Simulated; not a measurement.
Cs2O in space group R-3m (No. 166; Cs on 6c, O on 3a), PBEsol (plane waves, PAW), all energies at zero smearing, with the estimated change up to a 700 eV cutoff added, with one set of potentials and settings (totals compare only within such a set). Cell of 3 atoms (2 Cs, 1 O): -11733.086 eV.

```
element                            reference phase  E (eV/atom)
-------  -----------------------------------------  -----------
Cs                   P6_3/mmc, 2 atoms in the cell   -5585.7977
O        C2/m, 4 atoms in the cell, spin-polarised    -558.3554
```

Formation energy per atom, worked out: (-11733.086 − 2×(-5585.7977) − 1×(-558.3554))/3 = -1.045 eV/atom (-101 kJ per mol of atoms), at 0 K, without zero-point energy or fitted corrections.

Its axis ratio c/a = 5.06 departs by over 6 % from that of the usual cell of this phase: another minimum, or an error of the functional. The PBEsol relaxation kept the symmetry of its start; whether a distortion lowers the energy is not shown. The references are the lowest solids computed at this level, not always the standard phases (solids in place of the gases). Spin–orbit coupling is left out wherever it is not named.

Potentials: the later of the program's two PAW sets.
